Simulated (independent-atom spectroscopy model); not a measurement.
# Ion backscattering of Tb₆Fe₂₃

Material: Tb₆Fe₂₃, density 8.427 g/cm³ (from a DFT-relaxed cell). Calculated for a thin film: kinematic factor at the mean atomic weight, Rutherford cross section in the laboratory frame with L'Ecuyer screening, area = atoms × cross section. Energy loss, isotope splitting and nuclear resonances are left out, resolution is ideal, and atoms about as light as the ion give no peak.

Input settings:

```yaml
task: "rbs"
elements: ["Tb", "Fe"]
counts: [6, 23]
density: 8.427   # g/cm^3
ion: "He"
ion_energy: 2.0   # MeV
scattering_angle: 165   # deg
```

Conditions: 2 MeV ⁴He ions, scattering angle 165°.

```
energy (keV)  assignment  relative intensity  kinematic factor  cross section (b/sr)
        1508          Fe                61.4            0.7540                 0.894
        1811          Tb               100.0            0.9057                  5.59
```

Q: How do the shares of the listed intensity compare with the atomic fractions?

A: Tb: 62.0 % of the intensity, 20.7 % of the atoms; Fe: 38.0 % of the intensity, 79.3 % of the atoms. The Rutherford cross section grows roughly as Z².
